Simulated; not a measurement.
A run. Input:

Input:
```yaml
crystal:
  lattice:
    - [-2.0876318505, 2.0876318505, 5.4794548657]
    - [2.0876318505, -2.0876318505, 5.4794548657]
    - [2.0876318505, 2.0876318505, -5.4794548657]
  atoms:
    - { symbol: La, position: [0.0, 0.0, 0.0] }
    - { symbol: As, position: [0.3618500194, 0.3618500194, 0.0] }
    - { symbol: As, position: [0.6381499806, 0.6381499806, 0.0] }
    - { symbol: Ru, position: [0.75, 0.25, 0.5] }
    - { symbol: Ru, position: [0.25, 0.75, 0.5] }
kpoints:
  mp_grid: { grid: [14, 14, 14] }
hamiltonian:
  xc: r2scan
  pseudopotentials: { kind: paw }
scf:
  occupations: { method: gaussian, width: 0.05 }
relax:
  f_tol: 0.01
  max_steps: 60
  cell: { stress_tol: 0.015 }
output: { eigenvalues: true }
```

Output (shortened):

```
basis.fft_grid_basis auto: the FFT boxes are laid along the combinations [[1, 0, 1], [0, 1, 1], [0, 0, 1]] of the cell's own vectors, 4.175, 4.175 and 6.224 Å …
Pseudopotential: La, paw, valence charge 11
Pseudopotential: As, paw, valence charge 15
Pseudopotential: Ru, paw, valence charge 16
Functional definition: r2SCAN
Crystal: 5 atoms, lattice volume = 95.522 Å³
Basis set: ecut = 500 eV, 2451 PW (Γ), FFT grids on a1+a3, a2+a3, a3, exchange–correlation on 128×128×192 points (64 copies of the dense FFT grid, shifted against one another)
Bands: 44, of which v1, the nominal top of the filled ones, is band 37 counted from 1 (36 counted from 0)
Symmetry: 16 space group operations
Space group: I4/mmm (ITA 139), of the structure as read, at distance tolerance 4.6e-5 Å
k-points: 244 of 2744
SCF iter   1: F=—  HF=-27779.524635 eV  |F-HF|=—  |Δ(HF+E_count)|=         —  Δρ=9.77e-3  dr2=2.14e-1  dr2_τ=3.43e-2  ethr=1.77e-3  ⟨swp⟩=5.5  Hψ=36543  notcnv=0  defer=4
preconditioner: auto → Kerker (q_TF=auto, 2.609 Å⁻¹)
SCF iter   2: F=—  HF=-27779.575277 eV  |F-HF|=—  |Δ(HF+E_count)|=   5.06e-2  Δρ=5.34e-3  dr2=6.52e-2  dr2_τ=1.93e-3  ethr=2.93e-4  ⟨swp⟩=3.1  Hψ=18821  notcnv=0  defer=632
SCF iter   3: F=—  HF=-27779.567587 eV  |F-HF|=—  |Δ(HF+E_count)|=   7.69e-3  Δρ=1.65e-3  dr2=6.36e-3  dr2_τ=2.07e-4  ethr=8.94e-5  ⟨swp⟩=3.4  Hψ=16281  notcnv=0  defer=632
SCF iter   4: F=—  HF=-27779.567373 eV  |F-HF|=—  |Δ(HF+E_count)|=   2.14e-4  Δρ=6.76e-4  dr2=8.38e-4  dr2_τ=3.47e-5  ethr=8.71e-6  ⟨swp⟩=2.5  Hψ=17496  notcnv=0  defer=632
SCF iter   5: F=—  HF=-27779.567314 eV  |F-HF|=—  |Δ(HF+E_count)|=   5.91e-5  Δρ=3.53e-4  dr2=1.13e-4  dr2_τ=1.60e-5  ethr=1.15e-6  ⟨swp⟩=2.1  Hψ=17889  notcnv=0  defer=630
SCF iter   6: F=—  HF=-27779.567333 eV  |F-HF|=—  |Δ(HF+E_count)|=   1.94e-5  Δρ=1.13e-4  dr2=1.33e-5  dr2_τ=5.93e-7  ethr=1.55e-7  ⟨swp⟩=2.0  Hψ=17245  notcnv=0  defer=630
SCF iter   7: F=—  HF=-27779.567342 eV  |F-HF|=—  |Δ(HF+E_count)|=   9.52e-6  Δρ=4.15e-5  dr2=4.99e-6  dr2_τ=1.15e-7  ethr=1.83e-8  ⟨swp⟩=2.0  Hψ=15318  notcnv=0  defer=630
SCF iter   8: F=—  HF=-27779.567342 eV  |F-HF|=—  |Δ(HF+E_count)|=   3.49e-7  Δρ=1.28e-5  dr2=2.60e-7  dr2_τ=1.84e-8  ethr=6.83e-9  ⟨swp⟩=2.0  Hψ=13336  notcnv=0  defer=630
SCF iter   9: F=-27779.567342 eV  HF=-27779.567342 eV  |F-HF|=1.56e-8  |Δ(HF+E_count)|=   7.00e-8  Δρ=5.04e-6  dr2=4.54e-8  dr2_τ=6.79e-10  ethr=1.37e-10  ⟨swp⟩=10.5  Hψ=47626  notcnv=0
SCF 1 converged in 9 iterations: F = -27779.567342 eV  dr2 = 4.54e-8
relax step   1: F+E_penalty+E_count = -27779.56734219 eV  Δ(F+E_penalty+E_count) = +0.000e0 eV  max|allowed force component| = 8.574e-3 eV/Å  Δτ_max = 0.0000 Å  P = -0.046 GPa  Ω = 95.522 Å³  (9 SCF iters, dr2 threshold 1.00e-7 eV, accepted)
Crystal: 5 atoms, lattice volume = 95.409 Å³
iter 1 solved again at ethr=1.21e-7 eV; its pass at ethr=3.10e-3 eV (dr2=8.83e-5 eV) is discarded
SCF iter   1: F=—  HF=-27779.567281 eV  |F-HF|=—  |Δ(HF+E_count)|=         —  Δρ=2.36e-4  dr2=8.77e-5  dr2_τ=6.72e-5  ethr=1.21e-7  ⟨swp⟩=2.0  Hψ=51876  notcnv=0
preconditioner: auto → Kerker (q_TF=auto, 2.609 Å⁻¹)
SCF iter   2: F=—  HF=-27779.567382 eV  |F-HF|=—  |Δ(HF+E_count)|=   1.01e-4  Δρ=9.39e-5  dr2=6.46e-6  dr2_τ=2.04e-6  ethr=1.20e-7  ⟨swp⟩=2.0  Hψ=14292  notcnv=0
SCF iter   3: F=—  HF=-27779.567377 eV  |F-HF|=—  |Δ(HF+E_count)|=   4.24e-6  Δρ=4.93e-5  dr2=2.59e-6  dr2_τ=7.31e-8  ethr=8.85e-9  ⟨swp⟩=2.0  Hψ=13123  notcnv=0
SCF iter   4: F=—  HF=-27779.567377 eV  |F-HF|=—  |Δ(HF+E_count)|=   2.91e-7  Δρ=8.85e-6  dr2=1.51e-7  dr2_τ=4.06e-9  ethr=3.55e-9  ⟨swp⟩=2.0  Hψ=14260  notcnv=0
SCF iter   5: F=—  HF=-27779.567377 eV  |F-HF|=—  |Δ(HF+E_count)|=   7.69e-9  Δρ=2.80e-6  dr2=1.25e-8  dr2_τ=4.61e-10  ethr=2.06e-10  ⟨swp⟩=2.0  Hψ=17694  notcnv=0
SCF iter   6: F=-27779.567377 eV  HF=-27779.567377 eV  |F-HF|=4.00e-10  |Δ(HF+E_count)|=  1.20e-10  Δρ=1.42e-6  dr2=2.79e-9  dr2_τ=4.55e-11  ethr=1.16e-11  ⟨swp⟩=4.2  Hψ=37536  notcnv=0
SCF 2 converged in 6 iterations: F = -27779.567377 eV  dr2 = 2.79e-9
relax step   2: F+E_penalty+E_count = -27779.56737704 eV  Δ(F+E_penalty+E_count) = -3.485e-5 eV  max|allowed force component| = 8.730e-3 eV/Å  Δτ_max = 0.0019 Å  P = +0.060 GPa  Ω = 95.409 Å³  energy of the carried Pulay correction = +4.102e-5 eV  (6 SCF …
Crystal: 5 atoms, lattice volume = 95.468 Å³
iter 1 solved again at ethr=3.25e-8 eV; its pass at ethr=3.10e-3 eV (dr2=2.37e-5 eV) is discarded
SCF iter   1: F=—  HF=-27779.567350 eV  |F-HF|=—  |Δ(HF+E_count)|=         —  Δρ=1.24e-4  dr2=2.39e-5  dr2_τ=1.93e-5  ethr=3.25e-8  ⟨swp⟩=2.0  Hψ=51919  notcnv=0
preconditioner: auto → Kerker (q_TF=auto, 2.609 Å⁻¹)
SCF iter   2: F=—  HF=-27779.567380 eV  |F-HF|=—  |Δ(HF+E_count)|=   3.02e-5  Δρ=4.85e-5  dr2=1.56e-6  dr2_τ=6.14e-7  ethr=3.25e-8  ⟨swp⟩=2.0  Hψ=14505  notcnv=0
SCF iter   3: F=—  HF=-27779.567378 eV  |F-HF|=—  |Δ(HF+E_count)|=   2.46e-6  Δρ=2.62e-5  dr2=6.24e-7  dr2_τ=1.67e-8  ethr=2.14e-9  ⟨swp⟩=2.1  Hψ=16948  notcnv=0
SCF iter   4: F=—  HF=-27779.567378 eV  |F-HF|=—  |Δ(HF+E_count)|=   5.68e-8  Δρ=3.93e-6  dr2=2.86e-8  dr2_τ=7.19e-10  ethr=8.54e-10  ⟨swp⟩=2.0  Hψ=14258  notcnv=0
SCF iter   5: F=—  HF=-27779.567378 eV  |F-HF|=—  |Δ(HF+E_count)|=   1.44e-9  Δρ=1.35e-6  dr2=2.73e-9  dr2_τ=1.31e-10  ethr=3.91e-11  ⟨swp⟩=2.0  Hψ=17684  notcnv=0
SCF iter   6: F=—  HF=-27779.567378 eV  |F-HF|=—  |Δ(HF+E_count)|=  4.33e-10  Δρ=6.89e-7  dr2=5.79e-10  dr2_τ=1.33e-11  ethr=3.74e-12  ⟨swp⟩=2.0  Hψ=17715  notcnv=0
SCF iter   7: F=—  HF=-27779.567378 eV  |F-HF|=—  |Δ(HF+E_count)|=  1.93e-10  Δρ=1.71e-7  dr2=2.14e-11  dr2_τ=1.57e-12  ethr=1.00e-12  ⟨swp⟩=2.0  Hψ=15253  notcnv=0
SCF iter   8: F=-27779.567378 eV  HF=-27779.567378 eV  |F-HF|=0.00e0  |Δ(HF+E_count)|=  2.55e-11  Δρ=4.68e-8  dr2=1.81e-12  dr2_τ=1.22e-13  ethr=1.00e-12  ⟨swp⟩=5.8  Hψ=48543  notcnv=0
SCF 3 converged in 8 iterations: F = -27779.567378 eV  dr2 = 1.81e-12
relax step   3: F+E_penalty+E_count = -27779.56737751 eV  Δ(F+E_penalty+E_count) = -3.532e-5 eV  max|allowed force component| = 1.318e-4 eV/Å  Δτ_max = 0.0009 Å  P =  0.000 GPa  Ω = 95.468 Å³  energy of the carried Pulay correction = +1.931e-5 eV  (8 SCF iters, accepted)
Crystal: 5 atoms, lattice volume = 95.468 Å³
iter 1 solved again at ethr=7.05e-8 eV; its pass at ethr=3.10e-3 eV (dr2=5.15e-5 eV) is discarded
SCF iter   1: F=—  HF=-27779.567360 eV  |F-HF|=—  |Δ(HF+E_count)|=         —  Δρ=1.20e-6  dr2=2.40e-10  dr2_τ=1.70e-9  ethr=7.05e-8  ⟨swp⟩=3.4  Hψ=66707  notcnv=0
preconditioner: auto → Kerker (q_TF=auto, 2.609 Å⁻¹)
SCF iter   2: F=—  HF=-27779.567360 eV  |F-HF|=—  |Δ(HF+E_count)|=   2.40e-7  Δρ=6.11e-7  dr2=5.97e-11  dr2_τ=4.06e-11  ethr=1.00e-12  ⟨swp⟩=4.0  Hψ=30994  notcnv=0
SCF iter   3: F=—  HF=-27779.567360 eV  |F-HF|=—  |Δ(HF+E_count)|=  7.64e-11  Δρ=2.71e-7  dr2=1.15e-11  dr2_τ=7.12e-12  ethr=1.00e-12  ⟨swp⟩=1.0  Hψ=10736  notcnv=0
SCF iter   4: F=-27779.567360 eV  HF=-27779.567360 eV  |F-HF|=0.00e0  |Δ(HF+E_count)|=  1.82e-11  Δρ=4.26e-8  dr2=1.35e-12  dr2_τ=3.17e-13  ethr=1.00e-12  ⟨swp⟩=6.6  Hψ=51935  notcnv=0
SCF 4 converged in 4 iterations: F = -27779.567360 eV  dr2 = 1.35e-12
relax step   4: F+E_penalty+E_count = -27779.56735970 eV  Δ(F+E_penalty+E_count) = +1.781e-5 eV  max|allowed force component| = 1.298e-4 eV/Å  Δτ_max = 0.0000 Å  P =  0.000 GPa  Ω = 95.468 Å³  stress off target by 5.11e-3 GPa  SCF on the basis re-selected at …
basis re-selected at this cell: Δ(F+E_penalty+E_count) = +1.781e-5 eV, ΔP =  0.000 GPa vs the last step
the relaxation is at rest under the 16 symmetry operations that the run kept from its start: a minimum is not shown …
SCF converged after 4 iterations
Stability not checked: this state was not tested for a lower state beside it, because too few of the mixer's solves of this state at the end of the SCF gave a …
Free energy (F): -27779.567360 eV
Harris-Foulkes:  -27779.567360 eV  (|F-HF|=0.00e0)
Internal energy: -27779.563717 eV  (E = F + TS)
E sigma→0 (E₀):  -27779.565538 eV
Entropy (-TS):   -0.003643 eV (-0.729 meV/atom)
Fermi energy:    16.194598 eV
--- Per-component energies (eV) ---
  E_band       = -684.436054
  E_kinetic    = 1435.472590
  E_local      = -7789.770677  (includes V_loc(G=0)·N_el)
  E_nonlocal   = -552.311746
  E_hartree    = 3561.463807
  E_xc         = -651.312071
  E_vxc        = -866.498940  (∫ρ·V_xc dr)
  E_paw        = -16097.183708  (= ΣΔE_a)
  E_vpaw       = -89.203773  (= ΣTr[D̂ρ^β])
  E_aug_tail   = 0.000153  (compensation charges beyond the density's cutoff)
  E_vtau       = 54.948741  (kinetic-family band-sum trace: ∫τ·v_τ [+ j·A + Jᵃ·Aᵃ] dr)
  E_ewald      = -7682.453850
  E_core_change = -3.468214  (= ΣΔE_core)
  E_smearing   = -0.003643  (= −TS)
  E_closure    =  0.000000  (closes the sum)
  Σ components = -27779.567360   (vs F -27779.567360, Δ=0.00e0)
  [band-id]    e_kinetic+e_local+e_nonlocal+2·e_hartree+e_vxc+e_vpaw+e_augmentation_tail+e_vtau = -684.436039   (vs E_band -684.436054, Δ=1.50e-5)
--- Forces (eV/Å), atoms counted from 1 ---
  atom   1  La     0.00000000     0.00000000     0.00000000
  atom   2  As     0.00000000     0.00000000     0.00012981
  atom   3  As     0.00000000     0.00000000    -0.00012981
  atom   4  Ru     0.00000000     0.00000000     0.00000000
  atom   5  Ru     0.00000000     0.00000000     0.00000000
  max |Σ_I F_I| component: 1.73e-18 eV/Å
--- Stress (GPa, compression-positive) ---
        0.002322       0.000000       0.000000
        0.000000       0.002322       0.000000
        0.000000       0.000000      -0.005110
  P = ⅓ Tr σ = -0.0002 GPa (-0.002 kbar)
--- Band table (eV; the first three rows and the last of 244) ---
  k-point 0: bands = ["-58.4715", "-58.4295", "-27.9251", "-27.9251", "-27.6953", "-27.6953", "-27.6666", "-27.6117", "-20.6915", "-20.6831", "-20.6831", "-20.6740", "-20.6740", "-20.6717", "-20.6556", "-20.6461", "-20.6438", "-20.6413", "-17.9372", …
  k-point 1: bands = ["-58.4705", "-58.4305", "-27.9267", "-27.9128", "-27.7085", "-27.6941", "-27.6651", "-27.6129", "-20.6915", "-20.6835", "-20.6833", "-20.6747", "-20.6746", "-20.6716", "-20.6550", "-20.6462", "-20.6437", "-20.6413", "-17.9349", …
  k-point 2: bands = ["-58.4675", "-58.4334", "-27.9313", "-27.8781", "-27.7454", "-27.6909", "-27.6607", "-27.6161", "-20.6915", "-20.6847", "-20.6839", "-20.6765", "-20.6760", "-20.6717", "-20.6536", "-20.6465", "-20.6435", "-20.6412", "-17.9287", …
  k-point 243: bands = ["-58.4715", "-58.4295", "-27.9251", "-27.9251", "-27.6952", "-27.6952", "-27.6670", "-27.6117", "-20.6893", "-20.6793", "-20.6793", "-20.6779", "-20.6779", "-20.6739", "-20.6561", "-20.6456", "-20.6433", "-20.6418", "-17.9345", …
--- Relaxed structure (3 steps of the walk, 2 accepted, 1 SCFs on fresh bases) ---
  F+E_penalty+E_count = -27779.56735970 eV   max|allowed force component| = 1.298e-4 eV/Å   (the final SCF, on the basis selected at the relaxed cell)
  cell:  # Å, volume = 95.4684 Å³
    - [-2.08725443588335, 2.08725443588335, 5.478337156186577]
    - [2.08725443588335, -2.08725443588335, 5.478337156186577]
    - [2.08725443588335, 2.08725443588335, -5.478337156186577]
  atoms:
    - { symbol: La, position: [0.0, 0.0, 0.0] }
    - { symbol: As, position: [0.3619364454956703, 0.3619364454956703, 0.0] }
    - { symbol: As, position: [0.6380635545043299, 0.6380635545043299, 0.0] }
    - { symbol: Ru, position: [0.75, 0.25000000000000006, 0.5] }
    - { symbol: Ru, position: [0.25000000000000006, 0.75, 0.5] }
```

Cost: a few minutes on one core of a shared machine (rough).

The first step of the workflow began from a Materials Project structure, measured or hypothetical; the Crystallography Open Database copy checked does not list it. Its standing as an ambient phase is unchecked. Symmetry was held in the r²SCAN relaxation; its stability against distortions is not shown here. No spin polarisation was allowed. Spin–orbit coupling is left out wherever it is not named.

Potentials: the later of the program's two PAW sets.

The program is a plane-wave DFT code.
